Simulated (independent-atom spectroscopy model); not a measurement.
Calculated thin-foil intensities (RBEB ionisation, xraylib yields and rates) for an ideal detector. Only a fixed set of main lines is modelled (Kα, Kβ; from Sc Lℓ, Lη, Lα, Lβ1-4,6,15, Lγ1-3; from Gd Mα and Mβ, which are rough), and Siegbahn partners within 80 eV are merged at their weighted mean. Lines under 0.5 % are left out. Conditions: 200 keV beam, spectrum up to 20 keV.

Problem. Every element of the compound shows at least one peak. Which elements are present, and in what ratio?

```tsv
energy (keV)	relative intensity
0.615	4.9
0.628	1.3
0.704	45.8
0.718	13.1
0.792	2.6
1.239	56.1
1.272	21.8
1.487	100.0
1.554	1.3
5.546	3.7
6.269	88.0
6.284	1.1
6.400	62.3
6.940	7.6
6.977	39.0
7.058	8.4
7.097	10.7
7.116	0.86
7.367	14.8
8.105	6.8
8.413	4.4
```

In this model the signal per atom, relative to the largest, is 1.00 for the peak at 6.400, 0.942 for the peak at 6.269, 0.803 for the peak at 1.487.

Solution. Tb₃Al₄Fe₂. Assignments: 0.615 Fe Lℓ, 0.628 Fe Lη, 0.704 Fe Lα1,2, 0.718 Fe Lβ1, 0.792 Fe Lβ3,4, 1.239 Tb Mα1,2, 1.272 Tb Mβ, 1.487 Al Kα1,2, 1.554 Al Kβ1,3, 5.546 Tb Lℓ, 6.269 Tb Lα1,2, 6.284 Tb Lη, 6.400 Fe Kα1,2, 6.940 Tb Lβ4, 6.977 Tb Lβ1, 7.058 Fe Kβ1,3, 7.097 Tb Lβ3, 7.116 Tb Lβ6, 7.367 Tb Lβ2,15, 8.105 Tb Lγ1, 8.413 Tb Lγ2,3. Intensity over signal per atom gives Fe 62.3/1.00 ≈ 62, Tb 88.0/0.942 ≈ 93, Al 100.0/0.803 ≈ 120, in the ratio 2 : 3 : 4.
